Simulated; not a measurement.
SiC3 in space group P-4m2 (No. 115; C on 1a, C on 2g, Si on 1c) at seven volumes, DFT-r²SCAN with PAW potentials, shape and atoms relaxed at each. One row is withheld.

```
V (Å³/atom)  P (GPa)  gap on the k-mesh (eV)
-----------  -------  ----------------------
7.279              ?                       ?
7.519          20.01                    1.54
7.759           9.27                    1.61
7.999           0.00                    1.67
8.239          -8.01                    1.73
8.479         -14.91                    1.78
8.719         -20.86                    1.82
```

**Question.** Fit the shown pressures and predict the withheld one.

**Answer.** Third-order Birch–Murnaghan: P = (3/2)B₀(x^(7/2) − x^(5/2))[1 + (3/4)(B′ − 4)(x − 1)] with x = (V₀/V)^(2/3). Least squares on the six rows gives V₀ = 7.999 Å³/atom, B₀ = 286.6 GPa, B′ = 3.92. At V = 7.279, x = 1.0649 and P = 32.52 GPa. The run itself gave 32.45 GPa.

**Question.** Do the same for the gap.

**Answer.** A parabola in y = ln(V/V₀) gives E_g = 1.67 + (2.0)y + (-3)y² eV; at y = -0.0943 that is 1.46 eV. The run gave 1.47 eV.

The start of the workflow was typed in or built on a structure type; neither database checked (COD, Materials Project) lists it. It is a hypothetical ordering of Si and C on a diamond-type lattice. Symmetry was held in the r²SCAN relaxation; its stability against distortions is not shown here. Its formation energy is positive at this level, so it is unstable against separation into the elements and could at best be metastable.

Potentials: the earlier of the program's two PAW sets. The files were generated under PBE; for other functionals the program regenerates the frozen cores, and for LDA and PBEsol the local potential too.
